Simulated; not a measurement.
**Ca2Nb2O6F: Quadrupolar parameters**

The cell is an entry of the Crystallography Open Database (COD) whose atoms were relaxed with PBE, the cell held.

Space group Fd-3m:1 (No. 227); a = 10.3930 Å.

```csv
site,Wyckoff,site symmetry,x,y,z
Ca,16d,.-3m,0.1250,0.1250,0.6250
Nb,16c,.-3m,0.6250,0.6250,0.1250
O,48f,2.mm,0.2933,0.5000,0.0000
F,8b,-43m,0.0000,0.0000,0.5000
```

One atom of each set is listed; the run and its k-mesh use a cell of 22 atoms with edges of 7.35, 7.35, 7.35 Å.

Level of theory: DFT, r2SCAN, plane waves and PAW, scalar-relativistic, 500 eV cutoff, Γ-centred 6×6×6 k-points, Fermi–Dirac smearing 0.05 eV.

Conventions: |V_zz| ≥ |V_yy| ≥ |V_xx|, η = (V_xx − V_yy)/V_zz, C_Q = eQV_zz/h. ν_Q = 3|C_Q|/[2I(2I − 1)].

Ca-43: I = 7/2, Q = -40.80 mb; ⁹³Nb: I = 9/2, Q = -320.0 mb; ¹⁷O: I = 5/2, Q = -25.58 mb. Q values from Pyykkö, Mol. Phys. 116, 1328 (2018).

```csv
site,atoms,first shell,C_Q (MHz),η,ν_Q (MHz)
Ca,4,"2 F at 2.25 Å, 6 O at 2.54 Å",0.901,0.00,0.064
Nb,4,6 O at 2.02 Å,-62.7,0.00,2.61
O,12,"2 Nb at 2.02 Å, angle 130°; also 2 Ca at 2.54 Å",0.378,0.06,0.057
```

An axis of threefold or higher order runs through Ca and Nb, so V_zz lies along it and η is zero. At O V_zz stands upright on the plane of its two bonds (within 1°).

F has no stable isotope with a ground-state quadrupole moment in the table, so these sites are left out.

The run finds no gap above 0.1 eV (a metal, or nearly one), so the gradients can move by 10 % or more with the k-mesh. Without spin–orbit coupling (the program notes it for Nb) the gradients can shift by some per cent, and by up to a factor of two, as the program warns. Semilocal functionals can leave a metal where correlation in the d or f shell opens a gap in the real compound, and that would change the values at and beside Nb.

The run behind this (22 atoms in its input) took 2 min of wall time on 2 threads of Arm Neoverse N1, with a peak memory of 1.6 GiB. Launch command: `dft run input.yaml --threads 2 --pin off --max-ram 5120MiB --backend cpu --events-out ev --progress --plain --runs-dir out`. The host was shared with other jobs. The program was a development build.
